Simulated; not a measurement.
According to plane-wave PAW r²SCAN, La3In in the Cu3Au type structure (Pm-3m) relaxes to a = 5.075 Å. In has 12 nearest neighbours from 3.59 Å (cuboctahedral). Against the elements it lies at -0.38 eV/atom, with no fitted shifts.

Electronic character: metallic (no gap).

The first step of the workflow began from a Materials Project structure, measured or hypothetical; the Crystallography Open Database files this formula in space group No. 221, but the cells were not matched. Whether it is the stable phase at ambient conditions was not checked. The r²SCAN relaxation kept the symmetry of its start; its stability against distortions is not shown here. The references are the lowest solids computed at this level, not always the standard phases. Spin–orbit coupling is left out wherever it is not named.

Potentials: the earlier of the program's two PAW sets. The files were generated under PBE; for other functionals the program regenerates the frozen cores, and for LDA and PBEsol the local potential too.
